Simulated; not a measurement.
According to the unnamed program at the PBEsol level (PAW), Ir in the bcc (W type) structure (Im-3m) relaxes to a = 3.076 Å.

Electronic character: metallic (no gap). Gap from PBEsol with spin–orbit coupling: none (metallic).

An equation-of-state fit gives a bulk modulus of 3430 kbar. The relaxed-ion elastic constants in GPa are C11 = -70.9, C12 = 553, C44 = 184.

The start of the workflow was typed in or built on a structure type; neither database checked (COD, Materials Project) lists it. It is not the phase usual at ambient conditions (space group No. 225). The cell was relaxed with PBEsol under the symmetry of its start. At this level the phase is mechanically unstable. No spin polarisation was allowed. As this level gives no gap, shear constants depend on the k-mesh and smearing (Fermi–Dirac, 0.1 eV here). On the denser mesh and wider smearing of the elastic run this cell carries a stress of 0.6 GPa. Scalar-relativistic: spin–orbit coupling is off unless named, which matters more the heavier the elements.

Potentials: the earlier of the program's two PAW sets. The files were generated under PBE; for other functionals the program regenerates the frozen cores, and for LDA and PBEsol the local potential too.
